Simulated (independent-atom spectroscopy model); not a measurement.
**Be₅Pt: neutron scattering length density**

Material: Be₅Pt, density 7.524 g/cm³ (from a DFT-relaxed cell). Calculated from tabulated bound coherent scattering lengths (real part) and cross sections, with absorption scaled as 1/v; nuclear scattering only.

Wavelength 0.5 Å.

| Item | Value |
| --- | --- |
| Scattering length density | 9.16 × 10⁻⁶ Å⁻² |
| Critical q | 0.0215 Å⁻¹ |
| Absorption coefficient | 0.0542 cm⁻¹ |
| Incoherent coefficient | 0.00262 cm⁻¹ |
| N × coherent cross section (no crystal structure) | 0.938 cm⁻¹ |
| 1/e length, absorption and incoherent | 176 mm |
| X-ray scattering length density at Cu Kα (rₑNΣf₁, Henke) | 49.9 × 10⁻⁶ Å⁻² |
